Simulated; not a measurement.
# AlNi in Fm-3m

Space group Fm-3m (No. 225); a = 4.8002 Å, b = 4.8002 Å, c = 4.8002 Å, α = 90.00°, β = 90.00°, γ = 90.00°

```csv
atom,site,symmetry,x,y,z
Ni,4a,m-3m,0.0000,0.0000,0.0000
Al,4b,m-3m,0.5000,0.5000,0.5000
```

In a 2×2×2 supercell of the conventional cell, repeated periodically, the Al atom at (0.5000, 0.5000, 0.5000) of the first cell is removed; no atom relaxes.

Q: Which space group has the crystal after this change?

A: Cubic, point group m-3m (order 48, from 48), Pearson symbol cP63. Geometry alone; nothing is said of energy. Sites in one of the equivalent settings:

Space group Pm-3m (No. 221); a = b = c = 9.6003 Å, α = β = γ = 90.00°

```json
[
 {"atom": "Ni", "site": "8g", "symmetry": ".3m", "x": "0.2500", "y": "0.2500", "z": "0.2500"},
 {"atom": "Al", "site": "12i", "symmetry": "m.m2", "x": "0.0000", "y": "0.2500", "z": "0.2500"},
 {"atom": "Al", "site": "12j", "symmetry": "m.m2", "x": "0.2500", "y": "0.2500", "z": "0.5000"},
 {"atom": "Ni", "site": "6e", "symmetry": "4m.m", "x": "0.0000", "y": "0.0000", "z": "0.2500"},
 {"atom": "Ni", "site": "12h", "symmetry": "mm2..", "x": "0.0000", "y": "0.2500", "z": "0.5000"},
 {"atom": "Ni", "site": "6f", "symmetry": "4m.m", "x": "0.2500", "y": "0.5000", "z": "0.5000"},
 {"atom": "Al", "site": "3d", "symmetry": "4/mm.m", "x": "0.0000", "y": "0.0000", "z": "0.5000"},
 {"atom": "Al", "site": "3c", "symmetry": "4/mm.m", "x": "0.0000", "y": "0.5000", "z": "0.5000"},
 {"atom": "Al", "site": "1b", "symmetry": "m-3m", "x": "0.5000", "y": "0.5000", "z": "0.5000"}
]
```

The structure was relaxed: PBEsol, not spin-polarised, no dispersion term. The cell is a decorated prototype, which may or may not be a known phase. (spglib and pymatgen; tolerance 0.01 Å.)
